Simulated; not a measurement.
AlCr2C:
Space group P6₃/mmc (No. 194); a = 2.8235 Å, b = 2.8235 Å, c = 12.6340 Å, α = 90.00°, β = 90.00°, γ = 120.00°

```csv
atom,site,symmetry,x,y,z
Al,2d,-6m2,0.6667,0.3333,0.2500
Cr,4f,3m.,0.3333,0.6667,0.0846
C,2a,-3m.,0.0000,0.0000,0.0000
```

Relaxed with r²SCAN.

Decompose the optical modes at the zone centre into irreducible representations, and say which are infrared and Raman allowed.

Point group 6/mmm: Γ_opt = A1g + 2A2u + 2B1g + 2B2u + E1g + 2E1u + 2E2g + 2E2u. Infrared: A2u, E1u. Raman: A1g, E1g, E2g.

Assign frequencies (DFPT, plane-wave PAW r²SCAN).

E2u 102, E2g 166, B2u 169, E1u 195, E1g 266, E2g 272, B1g 273, A2u 354, A1g 365, B1g 390, E1u 670, E2u 672, B2u 686, A2u 687 cm⁻¹.

Subscripts of B labels follow the axes of the standard setting.

Space group P6_3/mmc. The cell was relaxed with r²SCAN under the symmetry of its start; of distortions, only those at the zone centre were tested. No spin polarisation was allowed. As this level gives no gap, phonon frequencies hold no LO–TO term and depend on the k-mesh and smearing (Fermi–Dirac, 0.1 eV here).

Potentials: the earlier of the program's two PAW sets.
